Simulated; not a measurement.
Is this Te5As stable against decomposition?

The calculation used DFT PBE, scalar-relativistic, plane waves, PAW. All cells share a 420 eV cutoff and Γ-centred k meshes spaced at most about 0.3 Å⁻¹ (about 0.25 or finer for metals, 2π included). No spin polarisation.

The zero of energy is the elements' standard structures at the same level; no fitted shifts are applied.

Temperature and zero-point effects are left out. No dispersion correction is applied, so the spacing and binding between layers, chains or molecules are poorly described (Te3As2 C2/m). These runs have no spin–orbit coupling, which can matter for Te. In Te5As R-3m an odd number of electrons in the primitive cell allows no gap without spin; a larger cell or a magnetic state could open one. The reference forms of As and Te are held partly by dispersion forces, which this level lacks.

The competitors are the elements and 3 reference phases of this chemical system (from databases or known types: Te3As2, TeAs, TeAs2), relaxed at the same level; other known phases may be missing.

The candidate was reached from: random cell.

```cif
data_structure
_symmetry_space_group_name_H-M 'R-3m:H'
_symmetry_Int_Tables_number 166
_cell_length_a 7.8208
_cell_length_b 7.8208
_cell_length_c 11.0368
_cell_angle_alpha 90.000
_cell_angle_beta 90.000
_cell_angle_gamma 120.000
_cell_volume 584.63
loop_
_atom_site_label
_atom_site_type_symbol
_atom_site_symmetry_multiplicity
_atom_site_Wyckoff_symbol
_atom_site_fract_x
_atom_site_fract_y
_atom_site_fract_z
_atom_site_occupancy
Te1 Te 6 c 0.33333 0.66667 0.82234 1
Te2 Te 9 e 0.00000 0.50000 0.00000 1
As1 As 3 b 0.33333 0.66667 0.16667 1
```

Q: Into what would it decompose?

A: Its formation energy is 0.155 eV/atom. The lowest competing mixture at this composition is this:

```tsv
phase	space group	source	share of atoms	ΔE_f (eV/atom)
Te	-	element	0.5833	0.000
Te3As2	C2/m (No. 12)	COD	0.4167	-0.016
```

The mixture lies at -0.007 eV/atom, and the candidate lies 162 meV/atom above it. The candidate matches no cell in the subsets of the Crystallography Open Database and the Materials Project at hand. It is metastable at best. Whether it is a true minimum wasn't tested by phonons. It holds Te–Te nets (shortest 2.99 Å).
